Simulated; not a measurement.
GaNi₃:
```xyz
4
Lattice="3.5391 0.0000 0.0000 0.0000 3.5391 0.0000 0.0000 0.0000 3.5391" Properties=species:S:1:pos:R:3 pbc="T T T"
Ga     0.0000     0.0000     0.0000
Ni     1.7695     0.0000     1.7695
Ni     0.0000     1.7695     1.7695
Ni     1.7695     1.7695     0.0000
```
The run started spin-polarised and ended ferromagnetic.

Relaxed with DFT-r²SCAN with PAW potentials. Indices refer to the conventional cell of Pm-3m, a = 3.539 Å, b = 3.539 Å, c = 3.539 Å, α = 90.00°, β = 90.00°, γ = 90.00°.

### Question
Simulate the powder diffraction pattern (Cu Kα, λ = 1.54184 Å; lines above 1 %) up to 2θ = 90°.

### Answer
Simulated powder pattern, Cu Kα, λ = 1.54184 Å (kinematic, ideal powder, no thermal factors, no anomalous dispersion; the 30 strongest lines at most, above 1 %, up to 2θ = 90°):

```tsv
2θ (°)	d (Å)	I/Imax (%)	hkl
44.33	2.043	100	(111)
51.66	1.770	47	(200)
76.07	1.251	27	(220)
```

The first step of the workflow began from a Materials Project structure, measured or hypothetical; the Crystallography Open Database copy checked does not list it. With Ga and Ni taken as one species the cell has the higher symmetry Fm-3m, so it may be an ordered model of a mixed-site phase. Whether it is the stable phase at ambient conditions was not checked. Symmetry was held in the r²SCAN relaxation; whether a distortion lowers the energy is not shown. Spin order of the final state: ferromagnetic, the only order run, not a proven ground state. Other orbital occupations within this spin state were not tried. For itinerant 3d metals, meta-GGAs of the SCAN family and hybrids are commonly reported to give too large moments.

Potentials: the later of the program's two PAW sets.
